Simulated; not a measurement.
A plane-wave DFT run (scalar-relativistic PAW potentials unless the input names others): input and command.

```yaml
crystal:
  lattice:
    - [4.4227569184, 0.0, 0.0]
    - [0.0, 4.4227569184, 0.0]
    - [0.0, 0.0, 9.6766488529]
  atoms:
    - { symbol: Ba, position: [0.0, 0.5, 0.3480759413] }
    - { symbol: Ba, position: [0.5, 0.0, 0.6519240587] }
    - { symbol: Zn, position: [0.5, 0.5, 0.0] }
    - { symbol: Zn, position: [0.0, 0.0, 0.0] }
    - { symbol: Sb, position: [0.5, 0.0, 0.1683906397] }
    - { symbol: Sb, position: [0.0, 0.5, 0.8316093603] }
    - { symbol: F, position: [0.5, 0.5, 0.5] }
    - { symbol: F, position: [0.0, 0.0, 0.5] }
basis:
  ecutwfc: 420
kpoints:
  mp_grid: { grid: [8, 7, 5] }
hamiltonian:
  xc: pbe
  dispersion: d3bj
scf:
  occupations: { method: gaussian, width: 0.1 }
  max_iter: 80
output:
  forces: true
  eigenvalues: true
  stress: true
```

```bash
dft run input.yaml --threads 2 --pin off --max-ram 5120MiB --backend cpu --events-out ev --progress --plain --runs-dir out
```

Abridged log:
```
Warning: crystal.symmetry: narrowed to the stabiliser of the k-point mesh — unitary ops 16 → 8; excluded 8 operations that carry a point of the 8×7×5 mesh (shift [0, 0, 0]) off the mesh (the run samples exactly the mesh kpoints.mp_grid names, as under crystal.symmetry.detect: false, and its converged state has the mesh's symmetry, not the crystal's; ε∞, the Born charges and the force constants of a linear response (`dielectric:` by the response, `phonons.method: dfpt`) are averaged over those of the crystal's operations that the state keeps within a tolerance, where `mesh_tensors`, `unaveraged ...
Basis set: ecut = 420 eV, 3721 PW (Γ), exchange–correlation on 60×60×144 points (8 copies of the dense FFT grid, shifted against one another)
Bands: 53, of which v1, the nominal top of the filled ones, is band 44 counted from 1 (43 counted from 0)
Symmetry: 8 space group operations
k-points: 60 of 280
SCF iter   1: F=—  HF=-33134.086088 eV  |F-HF|=—  |Δ(HF+E_count)|=         —  Δρ=1.61e-3  dr2=4.69e-3  ethr=1.77e-3  ⟨swp⟩=10.3  Hψ=15666  notcnv=0
SCF iter   2: F=—  HF=-33134.087052 eV  |F-HF|=—  |Δ(HF+E_count)|=   9.64e-4  Δρ=1.17e-3  dr2=2.67e-3  ethr=5.33e-6  ⟨swp⟩=2.1  Hψ=6286  notcnv=0
SCF iter   3: F=—  HF=-33134.087325 eV  |F-HF|=—  |Δ(HF+E_count)|=   2.74e-4  Δρ=6.05e-4  dr2=7.93e-4  ethr=3.03e-6  ⟨swp⟩=2.3  Hψ=4677  notcnv=0
automatic band count: iteration 3 solves 52 bands in place of 53: the levels show a gap, and the empty bands left out lie too high to hold charge; the band table lists the bands solved (type scf.n_extra_bands for more)
SCF iter   4: F=—  HF=-33134.087567 eV  |F-HF|=—  |Δ(HF+E_count)|=   2.41e-4  Δρ=3.33e-4  dr2=1.70e-4  ethr=9.01e-7  ⟨swp⟩=2.0  Hψ=5425  notcnv=0
SCF iter   5: F=—  HF=-33134.087541 eV  |F-HF|=—  |Δ(HF+E_count)|=   2.53e-5  Δρ=1.48e-4  dr2=3.71e-5  ethr=1.93e-7  ⟨swp⟩=2.0  Hψ=5580  notcnv=0
SCF iter   6: F=—  HF=-33134.087678 eV  |F-HF|=—  |Δ(HF+E_count)|=   1.37e-4  Δρ=8.61e-5  dr2=9.73e-6  ethr=4.21e-8  ⟨swp⟩=2.0  Hψ=5604  notcnv=0
SCF iter   7: F=—  HF=-33134.087674 eV  |F-HF|=—  |Δ(HF+E_count)|=   3.82e-6  Δρ=1.89e-5  dr2=8.08e-7  ethr=1.11e-8  ⟨swp⟩=2.2  Hψ=4688  notcnv=0
SCF iter   8: F=-33134.087674 eV  HF=-33134.087674 eV  |F-HF|=6.01e-9  |Δ(HF+E_count)|=   2.24e-7  Δρ=5.20e-6  dr2=3.90e-8  ethr=1.14e-10  ⟨swp⟩=8.2  Hψ=15716  notcnv=0
SCF 1 converged in 8 iterations: F = -33134.087674 eV  dr2 = 3.90e-8
SCF converged after 8 iterations
Free energy (F): -33134.087674 eV
Harris-Foulkes:  -33134.087674 eV  (|F-HF|=6.01e-9)
Internal energy: -33134.084151 eV  (E = F + TS)
E sigma→0 (E₀):  -33134.085913 eV
Entropy (-TS):   -0.003524 eV (-0.440 meV/atom)
Fermi energy:    9.381122 eV
  E_disp       = -2.361567  (pairwise vdW)
--- Forces (eV/Å), atoms counted from 1 ---
  atom   1  Ba     0.00000000     0.00000000    -0.00074752
  atom   2  Ba     0.00000000     0.00000000     0.00074752
  atom   3  Zn     0.00000000     0.00000000    -0.00282544
  atom   4  Zn     0.00000000     0.00000000     0.00282544
  atom   5  Sb     0.00000000     0.00000000    -0.00033296
  atom   6  Sb     0.00000000     0.00000000     0.00033296
  atom   7  F      0.00000000     0.00000000    -0.00022813
  atom   8  F      0.00000000     0.00000000     0.00022813
--- Stress (GPa, compression-positive) ---
       -0.009105       0.000000       0.000000
        0.000000       0.003104       0.000000
        0.000000       0.000000      -0.058124
  P = ⅓ Tr σ = -0.0214 GPa (-0.214 kbar)
```

One setting here is unusual or wrong in general: a mesh that breaks the symmetry (kpoints.mp_grid.grid: [8, 8, 4] → [8, 7, 5]). For this cell it did little harm to the result: the run converged in 8 SCF iterations with an energy at zero smearing 0.07 meV/atom above the reference's, pressure -0.02 GPa, largest force 0.003 eV/Å, no gap on the mesh. The program drops the symmetry operations that the mesh breaks, which leaves more k-points to solve, 60 here. A reference run on usual settings, whose relaxation ended at this geometry, converged, and the end of its own relaxation has pressure -0.02 GPa, largest force 0.002 eV/Å, no gap on the mesh.

It took 22 s on 2 threads of Arm Neoverse V1, on a shared host, peak memory 0.75 GiB.